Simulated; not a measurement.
Input:

Input:
```yaml
crystal:
  lattice:
    - [4.4358042925, 1.6470830182, 0.0]
    - [-4.4358042925, 1.6470830182, 0.0]
    - [-3.6698769804, 0.0, 6.6074488322]
  atoms:
    - { symbol: Nb, position: [0.8402006911, 0.1597993089, 0.7993167421] }
    - { symbol: Nb, position: [0.1597993089, 0.8402006911, 0.2006832579] }
    - { symbol: P, position: [0.5968245709, 0.4031754291, 0.9012029945] }
    - { symbol: P, position: [0.4031754291, 0.5968245709, 0.0987970055] }
    - { symbol: P, position: [0.1332350434, 0.8667649566, 0.5263107494] }
    - { symbol: P, position: [0.8667649566, 0.1332350434, 0.4736892506] }
kpoints:
  mp_grid: { grid: [13, 13, 6] }
hamiltonian:
  xc: r2scan
  pseudopotentials: { kind: paw }
scf:
  occupations: { method: gaussian, width: 0.05 }
relax:
  f_tol: 0.01
  max_steps: 60
  cell: { stress_tol: 0.015 }
output: { eigenvalues: true }
```

Output (shortened):

```
Pseudopotential: Nb, paw, valence charge 13
Pseudopotential: P, paw, valence charge 5
Functional definition: r2SCAN
Crystal: 6 atoms, lattice volume = 96.550 Å³
Basis set: ecut = 500 eV, 2441 PW (Γ), exchange–correlation on 144×144×240 points (64 copies of the dense FFT grid, shifted against one another)
Bands: 29, of which v1, the nominal top of the filled ones, is band 23 counted from 1 (22 counted from 0)
Symmetry: 4 space group operations
Space group: C2/m (ITA 12), of the structure as read, at distance tolerance 4.6e-5 Å
k-points: 280 of 1014
SCF iter   1: F=—  HF=-12168.455023 eV  |F-HF|=—  |Δ(HF+E_count)|=         —  Δρ=9.80e-3  dr2=8.26e-2  dr2_τ=6.38e-2  ethr=1.77e-3  ⟨swp⟩=6.4  Hψ=39353  notcnv=0  defer=2
preconditioner: auto → Kerker (q_TF=auto, 2.411 Å⁻¹)
SCF iter   2: F=—  HF=-12168.538120 eV  |F-HF|=—  |Δ(HF+E_count)|=   8.31e-2  Δρ=5.45e-3  dr2=1.77e-2  dr2_τ=2.57e-3  ethr=1.80e-4  ⟨swp⟩=2.0  Hψ=15289  notcnv=0  defer=451
SCF iter   3: F=—  HF=-12168.545134 eV  |F-HF|=—  |Δ(HF+E_count)|=   7.01e-3  Δρ=1.67e-3  dr2=2.00e-3  dr2_τ=1.54e-4  ethr=3.85e-5  ⟨swp⟩=3.0  Hψ=15165  notcnv=0  defer=451
SCF iter   4: F=—  HF=-12168.545977 eV  |F-HF|=—  |Δ(HF+E_count)|=   8.43e-4  Δρ=2.43e-4  dr2=7.43e-5  dr2_τ=3.77e-6  ethr=4.35e-6  ⟨swp⟩=2.5  Hψ=12018  notcnv=0  defer=451
SCF iter   5: F=—  HF=-12168.545968 eV  |F-HF|=—  |Δ(HF+E_count)|=   9.42e-6  Δρ=6.19e-5  dr2=5.04e-6  dr2_τ=1.83e-7  ethr=1.61e-7  ⟨swp⟩=2.0  Hψ=11042  notcnv=0  defer=451
SCF iter   6: F=—  HF=-12168.545970 eV  |F-HF|=—  |Δ(HF+E_count)|=   1.69e-6  Δρ=1.39e-5  dr2=3.10e-7  dr2_τ=2.99e-8  ethr=1.10e-8  ⟨swp⟩=2.0  Hψ=11808  notcnv=0  defer=451
SCF iter   7: F=-12168.545970 eV  HF=-12168.545970 eV  |F-HF|=3.13e-9  |Δ(HF+E_count)|=   6.75e-8  Δρ=2.96e-6  dr2=1.49e-8  dr2_τ=4.54e-10  ethr=2.17e-10  ⟨swp⟩=9.3  Hψ=36733  notcnv=0
SCF 1 converged in 7 iterations: F = -12168.545970 eV  dr2 = 1.49e-8
relax step   1: F+E_penalty+E_count = -12168.54596967 eV  Δ(F+E_penalty+E_count) = +0.000e0 eV  max|allowed force component| = 8.918e-3 eV/Å  Δτ_max = 0.0000 Å  P = +0.003 GPa  Ω = 96.550 Å³  (7 SCF iters, dr2 threshold 1.00e-7 eV, accepted)
Crystal: 6 atoms, lattice volume = 96.557 Å³
iter 1 solved again at ethr=3.11e-8 eV; its pass at ethr=3.10e-3 eV (dr2=1.43e-5 eV) is discarded
SCF iter   1: F=—  HF=-12168.545991 eV  |F-HF|=—  |Δ(HF+E_count)|=         —  Δρ=7.34e-5  dr2=1.36e-5  dr2_τ=4.52e-5  ethr=3.11e-8  ⟨swp⟩=2.3  Hψ=39870  notcnv=0
preconditioner: auto → Kerker (q_TF=auto, 2.411 Å⁻¹)
SCF iter   2: F=—  HF=-12168.546011 eV  |F-HF|=—  |Δ(HF+E_count)|=   1.98e-5  Δρ=4.83e-5  dr2=5.47e-6  dr2_τ=4.24e-8  ethr=2.97e-8  ⟨swp⟩=2.1  Hψ=13909  notcnv=0
SCF iter   3: F=—  HF=-12168.546010 eV  |F-HF|=—  |Δ(HF+E_count)|=   8.88e-7  Δρ=1.35e-5  dr2=1.54e-7  dr2_τ=3.17e-8  ethr=1.19e-8  ⟨swp⟩=2.0  Hψ=10756  notcnv=0
SCF iter   4: F=—  HF=-12168.545975 eV  |F-HF|=—  |Δ(HF+E_count)|=   3.55e-5  Δρ=6.08e-6  dr2=3.27e-8  dr2_τ=1.85e-9  ethr=3.34e-10  ⟨swp⟩=2.0  Hψ=11622  notcnv=0
SCF iter   5: F=—  HF=-12168.545975 eV  |F-HF|=—  |Δ(HF+E_count)|=   8.43e-9  Δρ=1.82e-6  dr2=6.25e-9  dr2_τ=9.19e-10  ethr=7.10e-11  ⟨swp⟩=2.2  Hψ=12473  notcnv=0
SCF iter   6: F=-12168.545975 eV  HF=-12168.545975 eV  |F-HF|=8.73e-11  |Δ(HF+E_count)|=  1.93e-10  Δρ=6.04e-7  dr2=3.47e-10  dr2_τ=5.01e-11  ethr=8.41e-12  ⟨swp⟩=4.0  Hψ=26323  notcnv=0
SCF 2 converged in 6 iterations: F = -12168.545975 eV  dr2 = 3.47e-10
relax step   2: F+E_penalty+E_count = -12168.54597465 eV  Δ(F+E_penalty+E_count) = -4.980e-6 eV  max|allowed force component| = 5.486e-3 eV/Å  Δτ_max = 0.0007 Å  P = -0.005 GPa  Ω = 96.557 Å³  energy of the carried Pulay correction = -1.746e-6 eV  (6 SCF …
Crystal: 6 atoms, lattice volume = 96.551 Å³
iter 1 solved again at ethr=5.88e-9 eV; its pass at ethr=3.10e-3 eV (dr2=2.70e-6 eV) is discarded
SCF iter   1: F=—  HF=-12168.545972 eV  |F-HF|=—  |Δ(HF+E_count)|=         —  Δρ=2.95e-5  dr2=2.58e-6  dr2_τ=1.10e-5  ethr=5.88e-9  ⟨swp⟩=2.0  Hψ=42668  notcnv=0
preconditioner: auto → Kerker (q_TF=auto, 2.411 Å⁻¹)
SCF iter   2: F=—  HF=-12168.545978 eV  |F-HF|=—  |Δ(HF+E_count)|=   5.75e-6  Δρ=1.93e-5  dr2=9.47e-7  dr2_τ=9.56e-9  ethr=5.61e-9  ⟨swp⟩=2.0  Hψ=14167  notcnv=0
SCF iter   3: F=—  HF=-12168.545978 eV  |F-HF|=—  |Δ(HF+E_count)|=   9.41e-8  Δρ=5.46e-6  dr2=4.32e-8  dr2_τ=1.01e-8  ethr=2.06e-9  ⟨swp⟩=2.0  Hψ=10737  notcnv=0
SCF iter   4: F=—  HF=-12168.545978 eV  |F-HF|=—  |Δ(HF+E_count)|=   2.87e-9  Δρ=2.72e-6  dr2=7.44e-9  dr2_τ=4.68e-10  ethr=9.40e-11  ⟨swp⟩=2.1  Hψ=11004  notcnv=0
SCF iter   5: F=—  HF=-12168.545978 eV  |F-HF|=—  |Δ(HF+E_count)|=   1.04e-9  Δρ=9.39e-7  dr2=1.91e-9  dr2_τ=1.75e-10  ethr=1.62e-11  ⟨swp⟩=2.2  Hψ=13918  notcnv=0
SCF iter   6: F=-12168.545978 eV  HF=-12168.545978 eV  |F-HF|=2.00e-11  |Δ(HF+E_count)|=  4.00e-11  Δρ=2.54e-7  dr2=6.31e-11  dr2_τ=8.65e-12  ethr=1.49e-12  ⟨swp⟩=4.0  Hψ=26365  notcnv=0
SCF 3 converged in 6 iterations: F = -12168.545978 eV  dr2 = 6.31e-11
relax step   3: F+E_penalty+E_count = -12168.54597802 eV  Δ(F+E_penalty+E_count) = -3.368e-6 eV  max|allowed force component| = 1.245e-3 eV/Å  Δτ_max = 0.0003 Å  P = +0.002 GPa  Ω = 96.551 Å³  energy of the carried Pulay correction = -2.573e-7 eV  (6 SCF …
Crystal: 6 atoms, lattice volume = 96.551 Å³
iter 1 solved again at ethr=6.77e-8 eV; its pass at ethr=3.10e-3 eV (dr2=3.11e-5 eV) is discarded
SCF iter   1: F=—  HF=-12168.546016 eV  |F-HF|=—  |Δ(HF+E_count)|=         —  Δρ=2.27e-6  dr2=3.13e-10  dr2_τ=1.32e-10  ethr=6.77e-8  ⟨swp⟩=3.9  Hψ=63792  notcnv=0
preconditioner: auto → Kerker (q_TF=auto, 2.411 Å⁻¹)
SCF iter   2: F=—  HF=-12168.545979 eV  |F-HF|=—  |Δ(HF+E_count)|=   3.74e-5  Δρ=1.15e-6  dr2=1.14e-10  dr2_τ=3.61e-10  ethr=1.00e-12  ⟨swp⟩=3.9  Hψ=21026  notcnv=0
SCF iter   3: F=—  HF=-12168.545979 eV  |F-HF|=—  |Δ(HF+E_count)|=   7.63e-9  Δρ=6.28e-7  dr2=4.42e-11  dr2_τ=9.87e-11  ethr=1.00e-12  ⟨swp⟩=1.0  Hψ=8120  notcnv=0
SCF iter   4: F=—  HF=-12168.545979 eV  |F-HF|=—  |Δ(HF+E_count)|=   3.17e-9  Δρ=6.36e-8  dr2=7.64e-12  dr2_τ=7.71e-13  ethr=1.00e-12  ⟨swp⟩=1.0  Hψ=8120  notcnv=0
SCF iter   5: F=-12168.545979 eV  HF=-12168.545979 eV  |F-HF|=7.28e-12  |Δ(HF+E_count)|=  9.09e-12  Δρ=3.38e-8  dr2=1.84e-12  dr2_τ=2.15e-13  ethr=1.00e-12  ⟨swp⟩=5.8  Hψ=35430  notcnv=0
SCF 4 converged in 5 iterations: F = -12168.545979 eV  dr2 = 1.84e-12
relax step   4: F+E_penalty+E_count = -12168.54597872 eV  Δ(F+E_penalty+E_count) = -6.997e-7 eV  max|allowed force component| = 1.245e-3 eV/Å  Δτ_max = 0.0000 Å  P = +0.002 GPa  Ω = 96.551 Å³  stress off target by 9.47e-3 GPa  SCF on the basis re-selected at …
basis re-selected at this cell: Δ(F+E_penalty+E_count) = -6.997e-7 eV, ΔP = +0.000 GPa vs the last step
the relaxation is at rest under the 4 symmetry operations that the run kept from its start: a minimum is not shown …
SCF converged after 5 iterations
Stability not checked: this state was not tested for a lower state beside it, because too few of the mixer's solves of this state at the end of the SCF gave a …
Free energy (F): -12168.545979 eV
Harris-Foulkes:  -12168.545979 eV  (|F-HF|=7.28e-12)
Internal energy: -12168.545596 eV  (E = F + TS)
E sigma→0 (E₀):  -12168.545787 eV
Entropy (-TS):   -0.000383 eV (-0.064 meV/atom)
Fermi energy:    12.801582 eV
--- Per-component energies (eV) ---
  E_band       = -175.718480
  E_kinetic    = 1073.473450
  E_local      = -2130.914154  (includes V_loc(G=0)·N_el)
  E_nonlocal   = 368.071264
  E_hartree    = 728.918983
  E_xc         = -577.128441
  E_vxc        = -739.280189  (∫ρ·V_xc dr)
  E_paw        = -8482.584146  (= ΣΔE_a)
  E_vpaw       = -246.201027  (= ΣTr[D̂ρ^β])
  E_aug_tail   = 0.000009  (compensation charges beyond the density's cutoff)
  E_vtau       = 41.294228  (kinetic-family band-sum trace: ∫τ·v_τ [+ j·A + Jᵃ·Aᵃ] dr)
  E_ewald      = -3147.634330
  E_core_change = -0.748230  (= ΣΔE_core)
  E_smearing   = -0.000383  (= −TS)
  E_closure    =  0.000000  (closes the sum)
  Σ components = -12168.545979   (vs F -12168.545979, Δ=0.00e0)
  [band-id]    e_kinetic+e_local+e_nonlocal+2·e_hartree+e_vxc+e_vpaw+e_augmentation_tail+e_vtau = -175.718453   (vs E_band -175.718480, Δ=2.66e-5)
--- Forces (eV/Å), atoms counted from 1 ---
  atom   1  Nb    -0.00124510     0.00000000    -0.00114562
  atom   2  Nb     0.00124510     0.00000000     0.00114562
  atom   3  P      0.00027636     0.00000000     0.00026885
  atom   4  P     -0.00027636     0.00000000    -0.00026885
  atom   5  P     -0.00079615     0.00000000    -0.00059699
  atom   6  P      0.00079615     0.00000000     0.00059699
  max |Σ_I F_I| component: 0.00e0 eV/Å
--- Stress (GPa, compression-positive) ---
       -0.003696       0.000000       0.003329
        0.000000       0.001988       0.000000
        0.003330       0.000000       0.008626
  P = ⅓ Tr σ = 0.0023 GPa (0.023 kbar)
--- Band table (eV; the first three rows and the last of 280) ---
  k-point 0: bands = ["-43.8264", "-43.7877", "-19.4274", "-19.2350", "-19.1942", "-19.1038", "-19.0640", "-19.0229", "-1.4216", "0.6423", "2.9171", "4.8902", "6.2914", "7.4972", "7.5351", "10.1552", "10.4587", "10.7040", "10.7822", "10.7890", "11.6493", …
  k-point 1: bands = ["-43.8262", "-43.7879", "-19.4225", "-19.2374", "-19.1938", "-19.1043", "-19.0635", "-19.0261", "-1.3362", "0.4357", "3.0349", "4.8905", "6.3448", "7.4709", "7.7285", "10.0611", "10.2093", "10.3957", "10.8821", "10.9999", "11.7899", …
  k-point 2: bands = ["-43.8259", "-43.7882", "-19.4121", "-19.2431", "-19.1928", "-19.1053", "-19.0625", "-19.0326", "-1.1039", "0.0018", "3.2184", "4.8860", "6.5626", "7.4142", "8.0889", "9.3820", "10.3045", "10.3608", "10.8501", "10.9230", "11.7094", …
  k-point 279: bands = ["-43.8253", "-43.7883", "-19.4139", "-19.2718", "-19.1900", "-19.1076", "-19.0620", "-19.0336", "0.1870", "1.0715", "1.4327", "1.9651", "7.1259", "8.0616", "9.7292", "10.0035", "10.1270", "10.7639", "11.2599", "11.3329", "11.7344", …
--- Relaxed structure (3 steps of the walk, 3 accepted, 1 SCFs on fresh bases) ---
  F+E_penalty+E_count = -12168.54597872 eV   max|allowed force component| = 1.245e-3 eV/Å   (the final SCF, on the basis selected at the relaxed cell)
  cell:  # Å, volume = 96.5513 Å³
    - [4.436260236733023, 1.6470685946924806, -0.0002436799353469315]
    - [-4.436260236733023, 1.6470685946924806, 0.00024367993534693156]
    - [-3.670617175803776, 0.0, 6.6071257742091944]
  atoms:
    - { symbol: Nb, position: [0.840191938970972, 0.15980806102902823, 0.799278337401863] }
    - { symbol: Nb, position: [0.15980806102902828, 0.8401919389709719, 0.2007216625981371] }
    - { symbol: P, position: [0.596811567702551, 0.4031884322974492, 0.901198327523615] }
    - { symbol: P, position: [0.4031884322974494, 0.5968115677025507, 0.09880167247638517] }
    - { symbol: P, position: [0.13324911410740464, 0.8667508858925954, 0.5263997225486569] }
    - { symbol: P, position: [0.8667508858925956, 0.13324911410740456, 0.4736002774513432] }
```

Cost: around 6 core-minutes (rough) on shared cores.

The workflow started from a Materials Project entry (that database holds measured and hypothetical structures alike); the Crystallography Open Database copy checked does not list it. Its standing as an ambient phase is unchecked. Symmetry was held in the r²SCAN relaxation; whether a distortion lowers the energy is not shown. No spin polarisation was allowed. Scalar-relativistic: spin–orbit coupling is off unless named, which matters more the heavier the elements.

Potentials: the later of the program's two PAW sets.

The program is a plane-wave DFT code.
